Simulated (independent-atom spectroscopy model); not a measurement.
## X-ray reflectivity of SrTiO₃ / Al₂O₃

Model calculation of the specular X-ray reflectivity by Parratt recursion with Névot-Croce roughness and Henke factors; no beam divergence or background; θ is the grazing angle of incidence, not 2θ. Photon energy 8047.8 eV; layers from the top.

```
 layer  density (g/cm³)  thickness (nm)  roughness of its top (nm)
SrTiO₃             4.96            3.51                       0.65
 Al₂O₃             3.95       substrate                        0.3
```

| θ (°) | log₁₀ R |
| --- | --- |
| 0.1 | -0.01 |
| 0.15 | -0.02 |
| 0.2 | -0.03 |
| 0.25 | -0.04 |
| 0.3 | -0.53 |
| 0.35 | -1.08 |
| 0.4 | -1.41 |
| 0.45 | -1.66 |
| 0.5 | -1.87 |
| 0.55 | -2.06 |
| 0.6 | -2.23 |
| 0.65 | -2.40 |
| 0.7 | -2.56 |
| 0.75 | -2.71 |
| 0.8 | -2.87 |
| 0.85 | -3.02 |
| 0.9 | -3.18 |
| 0.95 | -3.34 |
| 1 | -3.51 |
| 1.05 | -3.68 |
| 1.1 | -3.85 |
| 1.15 | -4.03 |
| 1.2 | -4.20 |
| 1.25 | -4.37 |
| 1.3 | -4.53 |
| 1.35 | -4.66 |
| 1.4 | -4.77 |
| 1.45 | -4.85 |
| 1.5 | -4.91 |
| 1.55 | -4.95 |
| 1.6 | -4.99 |
| 1.65 | -5.03 |
| 1.7 | -5.07 |
| 1.75 | -5.13 |
| 1.8 | -5.19 |
| 1.85 | -5.26 |
| 1.9 | -5.34 |
| 1.95 | -5.43 |
| 2 | -5.54 |
| 2.05 | -5.65 |
| 2.1 | -5.78 |
| 2.15 | -5.93 |
| 2.2 | -6.09 |
| 2.25 | -6.28 |
| 2.3 | -6.49 |
| 2.35 | -6.73 |
| 2.4 | -7.02 |
| 2.45 | -7.39 |
| 2.5 | -7.86 |
| 2.55 | -8.34 |
| 2.6 | -8.21 |
| 2.65 | -7.87 |
| 2.7 | -7.65 |
| 2.75 | -7.51 |
| 2.8 | -7.42 |
| 2.85 | -7.37 |
| 2.9 | -7.35 |
| 2.95 | -7.36 |
| 3 | -7.38 |
| 3.05 | -7.41 |

The reflectivity stays below one half from 0.3° on. Away from its ends the grid shows 1 minimum deeper than 0.02 in log₁₀ R, and log₁₀ R is -7.4 at 3.05°.
